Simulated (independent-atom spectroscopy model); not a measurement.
Calculated for a thin film: kinematic factor at the mean atomic weight, Rutherford cross section in the laboratory frame with L'Ecuyer screening, area = atoms × cross section. Energy loss, isotope splitting and nuclear resonances are left out, resolution is ideal, and atoms about as light as the ion give no peak. Conditions: 2 MeV ⁷Li ions, scattering angle 120°.

Q: Every element of the compound shows at least one peak. Which elements are present, and in what ratio?

| energy (keV) | relative intensity |
| --- | --- |
| 1434 | 49.9 |
| 1477 | 57.1 |
| 1594 | 100.0 |

In this model the signal per atom, relative to the largest, is 0.499 for the peak at 1434, 0.571 for the peak at 1477, 1.00 for the peak at 1594.

A: NbGaCu. Assignments: 1434 Cu, 1477 Ga, 1594 Nb. Intensity over signal per atom gives Cu 49.9/0.499 ≈ 100, Ga 57.1/0.571 ≈ 100, Nb 100.0/1.00 ≈ 100, in the ratio 1 : 1 : 1.
